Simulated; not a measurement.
With PBEsol (plane waves, PAW), SrHfO3 in the cubic perovskite structure (Pm-3m) relaxes to a = 4.106 Å. Sr has 12 nearest neighbours from 2.90 Å (cuboctahedral); Hf has 6 nearest neighbours from 2.05 Å (octahedral). Against the elements it lies at -3.34 eV/atom, with no fitted shifts.

It is gapped at this level: 3.72 eV (indirect). The valence maximum lies at R and the conduction minimum at Γ. The screened hybrid HSE06 puts the gap at 5.38 eV. Gap from PBEsol with spin–orbit coupling: 3.64 eV.

The bulk modulus is 171 GPa. The relaxed-ion elastic constants in GPa are C11 = 365, C12 = 74.1, C44 = 80.8. The elastic constants imply a Debye temperature near 508 K. Perturbation theory gives ε∞ = 4.47. Born charges are Sr +2.59, Hf +5.76, O -2.78 e. Bader charges are Sr +1.59, Hf +2.56, O -1.38 e.

The workflow started from a Materials Project entry (that database holds measured and hypothetical structures alike); the Crystallography Open Database files this formula in space group No. 221, but the cells were not matched. Whether it is the stable phase at ambient conditions was not checked. The PBEsol relaxation kept the symmetry of its start; its stability against distortions is not shown here. The run is not spin-polarised. The references are the lowest solids computed at this level, not always the standard phases (solids in place of the gases). Spin–orbit coupling is left out wherever it is not named.

Potentials: the later of the program's two PAW sets.
